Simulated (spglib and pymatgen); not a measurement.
**YIn in Pm-3m**

Space group Pm-3m (No. 221); a = 3.7594 Å, b = 3.7594 Å, c = 3.7594 Å, α = 90.00°, β = 90.00°, γ = 90.00°

```csv
atom,site,symmetry,x,y,z
Y,1b,m-3m,0.5000,0.5000,0.5000
In,1a,m-3m,0.0000,0.0000,0.0000
```

Task: How many optical modes are there at Γ, of which symmetry, and which show in IR and Raman spectra?

Result: Point group m-3m, 2 atoms in the primitive cell, 6 modes. Γ = 2T1u. Acoustic: T1u. IR active: T1u. Raman active: none. Silent: none. (Labels as in phonopy's character tables, standard setting.)

Coordinates from mp-22704 of the Materials Project (computed, not measured). (spglib and pymatgen; tolerance 0.01 Å.)
